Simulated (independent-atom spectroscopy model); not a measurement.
Ion backscattering of Hf₃N₄

Material: Hf₃N₄, density 13.058 g/cm³ (from a cell in the Crystallography Open Database). Simulated ion backscattering from a thin film (Rutherford cross sections with L'Ecuyer screening, mean atomic weights, no energy loss or resonances); ideal resolution, and atoms about as light as the ion give no peak.

Conditions: 0.2 MeV ¹H ions, scattering angle 150°.

```csv
energy (keV),assignment,relative intensity,kinematic factor,cross section (b/sr)
152.8,N,1.3,0.7642,1.80
195.8,Hf,100.0,0.9792,179
```
